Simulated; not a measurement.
Problem. Each is relaxed and computed with PBE (plane waves, PAW). Which is the only one with a gap?
(A) CuI, zinc blende
(B) InSb, zinc blende
(C) InAs, zinc blende
(D) MnCuAs, P4/nmm (Mn on 2c, Cu on 2b, As on 2c)

Solution. A, CuI, zinc blende. CuI: gap 1.10 eV (direct); InAs: no gap; InSb: no gap; MnCuAs: metal. For InAs and InSb this is a failure of PBE, which closes their small gaps: in measurement both are narrow-gap semiconductors. Spin orders computed, not proven ground states: MnCuAs, P4/nmm (Mn on 2c, Cu on 2b, As on 2c) antiferromagnetic. Standing as an ambient phase not checked: MnCuAs, P4/nmm (Mn on 2c, Cu on 2b, As on 2c). All cells were relaxed under the symmetry of their starts (and spin orders); stability against distortions was not tested throughout. Rows with no word on spin ran without spin polarisation. Scalar-relativistic: spin–orbit coupling is off unless named, which matters more the heavier the elements.

Potentials: the later of the program's two PAW sets.
